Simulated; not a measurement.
NbAg (rock salt, space group No. 225) at seven volumes, the unnamed program at the PBEsol level (PAW), scaled uniformly. One row is withheld.

| V (Å³/atom) | P (GPa) |
|---|---|
| 17.725 | ? |
| 18.310 | 9.67 |
| 18.894 | 4.42 |
| 19.478 | 0.00 |
| 20.063 | -3.72 |
| 20.647 | -6.86 |
| 21.232 | -9.48 |

**Question.** Fit the shown pressures and predict the withheld one.

**Answer.** P = (3/2)B₀(x^(7/2) − x^(5/2))[1 + (3/4)(B′ − 4)(x − 1)] with x = (V₀/V)^(2/3). Least squares on the six rows gives V₀ = 19.478 Å³/atom, B₀ = 135 GPa, B′ = 4.76. At V = 17.725, x = 1.0649 and P = 15.95 GPa. The run itself gave 15.90 GPa.

Space group Fm-3m (rock salt). The start of the workflow was typed in or built on a structure type; neither database checked (COD, Materials Project) lists it. Its standing as an ambient phase is unchecked. The PBEsol relaxation kept the symmetry of its start. At this level the phase is mechanically unstable. The run is not spin-polarised. Its formation energy is positive at this level, so the cell may be metastable or incomplete.

Potentials: the earlier of the program's two PAW sets. The files were generated under PBE; for other functionals the program regenerates the frozen cores, and for LDA and PBEsol the local potential too.
